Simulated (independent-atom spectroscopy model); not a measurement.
## X-ray reflectivity of Al₂O₃ / InSb / LiNbO₃ / Pt / InP

Simulated: specular X-ray reflectivity by Parratt recursion with Névot-Croce roughness and Henke factors; no beam divergence or background; θ is the grazing angle of incidence, not 2θ. Photon energy 17479.3 eV; layers from the top.

| layer | density (g/cm³) | thickness (nm) | roughness of its top (nm) |
| --- | --- | --- | --- |
| Al₂O₃ | 3.53 | 4.38 | 0.99 |
| InSb | 5.52 | 3.53 | 0.51 |
| LiNbO₃ | 4.34 | 1.71 | 0.51 |
| Pt | 19.34 | 11.4 | 0.38 |
| InP | 4.81 | substrate | 0.7 |

(θ (°), log₁₀ R): (0.070, 0.00), (0.090, -0.01), (0.110, -0.01), (0.130, -0.02), (0.150, -0.04), (0.170, -0.08), (0.190, -0.14), (0.210, -0.21), (0.230, -0.25), (0.250, -0.31), (0.270, -0.49), (0.290, -0.93), (0.310, -1.75), (0.330, -1.76), (0.350, -1.50), (0.370, -1.46), (0.390, -1.57), (0.410, -1.87), (0.430, -2.37), (0.450, -2.55), (0.470, -2.28), (0.490, -2.17), (0.510, -2.23), (0.530, -2.41), (0.550, -2.69), (0.570, -3.09), (0.590, -3.52), (0.610, -3.41), (0.630, -3.10), (0.650, -2.95), (0.670, -2.93), (0.690, -3.03), (0.710, -3.23), (0.730, -3.52), (0.750, -3.79), (0.770, -3.82), (0.790, -3.67), (0.810, -3.56), (0.830, -3.54), (0.850, -3.62), (0.870, -3.78), (0.890, -4.01), (0.910, -4.25), (0.930, -4.38), (0.950, -4.35), (0.970, -4.29), (0.990, -4.26), (1.010, -4.28), (1.030, -4.35), (1.050, -4.47), (1.070, -4.61), (1.090, -4.72), (1.110, -4.76), (1.130, -4.76), (1.150, -4.74), (1.170, -4.75), (1.190, -4.81), (1.210, -4.89), (1.230, -5.01), (1.250, -5.12)

The reflectivity stays below one half from 0.25° on. Away from its ends the grid shows 6 minima deeper than 0.02 in log₁₀ R, and log₁₀ R is -5.1 at 1.25°.
